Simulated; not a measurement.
How long does this run take?

```yaml
crystal:
  lattice:
    - [2.888409, -8.531231, 0.0]
    - [2.888409, 8.531231, 0.0]
    - [0.0, 0.0, 4.043442]
  atoms:
    - { symbol: Ba, position: [0.666585, 0.333415, 0.0] }
    - { symbol: Ba, position: [0.333415, 0.666585, 0.0] }
    - { symbol: Sc, position: [0.5, 0.5, 0.5] }
    - { symbol: Ti, position: [0.165911, 0.834089, 0.5] }
    - { symbol: Ti, position: [0.834089, 0.165911, 0.5] }
    - { symbol: Bi, position: [0.0, 0.0, 0.0] }
    - { symbol: O, position: [0.163563, 0.836437, 0.0] }
    - { symbol: O, position: [0.836437, 0.163563, 0.0] }
    - { symbol: O, position: [0.5, 0.5, 0.0] }
    - { symbol: O, position: [0.311468, 0.145898, 0.5] }
    - { symbol: O, position: [0.0, 0.5, 0.5] }
    - { symbol: O, position: [0.688532, 0.854102, 0.5] }
    - { symbol: O, position: [0.5, 0.0, 0.5] }
    - { symbol: O, position: [0.145898, 0.311468, 0.5] }
    - { symbol: O, position: [0.854102, 0.688532, 0.5] }
kpoints:
  mp_grid: { grid: [4, 4, 5] }
scf:
  occupations: { method: fermi_dirac, width: 0.02 }
hamiltonian:
  xc: r2scan
  pseudopotentials: { kind: paw }
output:
  forces: true
  stress: true
  populations: true
  efg:
    quadrupole_moments_barn: { Ba: 0.236, Sc: -0.22, Ti: 0.247, Bi: -0.516, O: -0.02558 }
    contact_densities: true
  write_density: true
  write_potential: true
  elf: true
  volumetric_format: npy
```

```sh
dft run input.yaml --threads 1 --pin off --max-ram 2560MiB --backend cpu --events-out ev --progress --plain --runs-dir out
```

It runs on 1 thread of Intel Xeon Platinum 8375C CPU @ 2.90GHz (Ice Lake) (x86_64; 48 cores open to the job, memory cap 2.5 GiB, no GPU), a shared host with a load of 0.5 a core.

(1) Estimate the wall time and the peak memory.

Results:

(1) About 68 s of wall time (67 s of CPU time) and 1.4 GiB. The run holds 124 valence electrons in 77 bands, about 5071 plane waves a k-point and 21 irreducible k-points, and took 9 SCF iterations. Times on a shared host vary by tens of per cent.
